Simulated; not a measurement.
Ca:
```yaml
crystal:
  lattice:
    - [0.00000, 2.72742, 2.72742]
    - [2.72742, 0.00000, 2.72742]
    - [2.72742, 2.72742, 0.00000]
  atoms:
    - { symbol: Ca, position: [0.00000, 0.00000, 0.00000] }
```

Relaxed with PBEsol. Special points in fractions of this cell's reciprocal vectors: Γ (0.000, 0.000, 0.000); X (0.500, 0.000, 0.500); U (0.625, 0.250, 0.625); K (0.375, 0.375, 0.750); L (0.500, 0.500, 0.500); W (0.500, 0.250, 0.750).

List the band energies nearest the Fermi level at these points for plane-wave PAW PBEsol.

In eV from the Fermi level; about four levels below and three above (degenerate sets whole), none deeper than 8.9 eV; points with the same levels are listed once.

| k | below | above |
|---|---|---|
| Γ | -4.10 | 2.38 2.38 2.38 |
| X | -0.50 | 0.54 1.03 4.22 |
| U | – | 0.01 0.39 0.86 |
| L | -1.02 -0.13 | 2.26 2.26 4.23 4.23 |
| W | – | 0.18 0.70 0.70 |

Space group Fm-3m (fcc (Cu type)). The PBEsol relaxation kept the symmetry of its start.

Potentials: the earlier of the program's two PAW sets. The files were generated under PBE; for other functionals the program regenerates the frozen cores, and for LDA and PBEsol the local potential too.
